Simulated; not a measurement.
Cs2BrCl6F (Fm-3m), zone-centre modes

Method: DFT PBE, scalar-relativistic, plane waves, PAW. Cutoff 420 eV, Γ-centred 6×6×6 k-points, Gaussian smearing of 0.05 eV. No spin polarisation.

The starting cell (relaxed at this level; it needn't be the usual structure):

```
Cs Br Cl F
1.0
     0.00000    5.23294    5.23294
     5.23294    0.00000    5.23294
     5.23294    5.23294    0.00000
Cs Br Cl F
2 1 6 1
Direct
  0.25000 0.25000 0.25000
  0.75000 0.75000 0.75000
  0.00000 0.00000 0.00000
  0.23728 0.76272 0.76272
  0.23728 0.76272 0.23728
  0.76272 0.23728 0.76272
  0.76272 0.76272 0.23728
  0.23728 0.23728 0.76272
  0.76272 0.23728 0.23728
  0.50000 0.50000 0.50000
```

Harmonic modes by finite displacements of 0.02 Å, without the LO–TO term.

(1) At this geometry, is the structure stable against these modes?

(2) List the wavenumbers in cm⁻¹.

## Answers

(1) No: 3 modes are unstable, the strongest at 118i cm⁻¹.

(2) 118i, 118i, 118i, 0, 0, 0, 45, 45, 45, 57, 57, 57, 77, 77, 77, 121, 121, 121, 124, 124, 150, 150, 150, 159, 159, 159, 220, 289, 289, 289.

Cost: 1 run of about 7.6 core-minutes, on AMD EPYC (Zen 3) (shared hosts).